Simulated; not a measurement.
Ta2O5:
Space group I4/mmm (No. 139); a = b = 5.2469 Å, c = 9.5528 Å, α = β = γ = 90.00°

```json
[
 {"atom": "Ta", "site": "4e", "symmetry": "4mm", "x": "0.0000", "y": "0.0000", "z": "0.1972"},
 {"atom": "O", "site": "2a", "symmetry": "4/mmm", "x": "0.0000", "y": "0.0000", "z": "0.0000"},
 {"atom": "O", "site": "8f", "symmetry": "..2/m", "x": "0.2500", "y": "0.2500", "z": "0.2500"}
]
```
(The calculation used a cell of 7 atoms; values per cell refer to that cell.)

Relaxed at zero pressure with the unnamed program at the r²SCAN level (PAW).

### Question
The volume is lowered by 3 % and shape and atoms relax at that volume. What pressure results, and how do the axes share the change?

### Answer
4.8 GPa; a -0.4 %, b -0.4 %, c -2.2 %; the energy rises by 8 meV/atom.

### Question
The gap sampled on the k-mesh is 2.15 eV before. And after?

### Answer
2.25 eV.

### Question
Give the new structure.

### Answer

Space group I4/mmm (No. 139); a = b = 5.2249 Å, c = 9.3444 Å, α = β = γ = 90.00°

| atom | site | symmetry | x | y | z |
|---|---|---|---|---|---|
| Ta | 4e | 4mm | 0.0000 | 0.0000 | 0.1991 |
| O | 2a | 4/mmm | 0.0000 | 0.0000 | 0.0000 |
| O | 8f | ..2/m | 0.2500 | 0.2500 | 0.2500 |

The phase is kept; no other phase was compared at this pressure.

The workflow started from a Materials Project entry (that database holds measured and hypothetical structures alike); the Crystallography Open Database copy checked does not list it. COD files the formula under space group No. 49, so this cell is another polymorph or a model. Whether it is the stable phase at ambient conditions was not checked. The cell was relaxed with r²SCAN under the symmetry of its start. At this level the phase is dynamically unstable (imaginary phonons). No spin polarisation was allowed. Spin–orbit coupling is left out wherever it is not named.

Potentials: the later of the program's two PAW sets.
